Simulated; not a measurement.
According to plane-wave PAW PBE, Li in the fcc (Cu type) structure (Fm-3m) relaxes to a = 4.323 Å. Li has 12 nearest neighbours from 3.06 Å (cuboctahedral).

Electronic character: metallic (no gap).

The first step of the workflow began from a Materials Project structure, measured or hypothetical; the Crystallography Open Database files this formula in space group No. 225, but the cells were not matched. It is not the phase usual at ambient conditions (space group No. 229). The PBE relaxation kept the symmetry of its start; whether a distortion lowers the energy is not shown.

Potentials: the later of the program's two PAW sets.
